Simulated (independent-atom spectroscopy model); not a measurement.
X-ray reflectivity of CeO₂ / SrTiO₃

Calculated: specular X-ray reflectivity by Parratt recursion with Névot-Croce roughness and Henke factors; no beam divergence or background; θ is the grazing angle of incidence, not 2θ. Photon energy 6930.3 eV; layers from the top.

```csv
layer,density (g/cm³),thickness (nm),roughness of its top (nm)
CeO₂,6.67,36.5,1
SrTiO₃,5.12,substrate,0.87
```

(θ (°), log₁₀ R): (0.080, -0.03), (0.110, -0.05), (0.140, -0.06), (0.170, -0.08), (0.200, -0.10), (0.230, -0.12), (0.260, -0.15), (0.290, -0.18), (0.320, -0.23), (0.350, -0.30), (0.380, -0.44), (0.410, -0.70), (0.440, -0.94), (0.470, -1.18), (0.500, -1.39), (0.530, -1.51), (0.560, -1.71), (0.590, -1.90), (0.620, -1.95), (0.650, -2.06), (0.680, -2.28), (0.710, -2.41), (0.740, -2.41), (0.770, -2.52), (0.800, -2.75), (0.830, -2.86), (0.860, -2.84), (0.890, -2.92), (0.920, -3.14), (0.950, -3.29), (0.980, -3.25), (1.010, -3.29), (1.040, -3.49), (1.070, -3.70), (1.100, -3.68), (1.130, -3.66), (1.160, -3.80), (1.190, -4.06), (1.220, -4.13), (1.250, -4.05), (1.280, -4.12), (1.310, -4.36), (1.340, -4.57), (1.370, -4.49), (1.400, -4.47), (1.430, -4.64), (1.460, -4.93), (1.490, -4.98), (1.520, -4.87), (1.550, -4.94)

The reflectivity stays below one half from 0.35° on. Away from its ends the grid shows 5 minima deeper than 0.02 in log₁₀ R, and log₁₀ R is -4.9 at 1.55°.
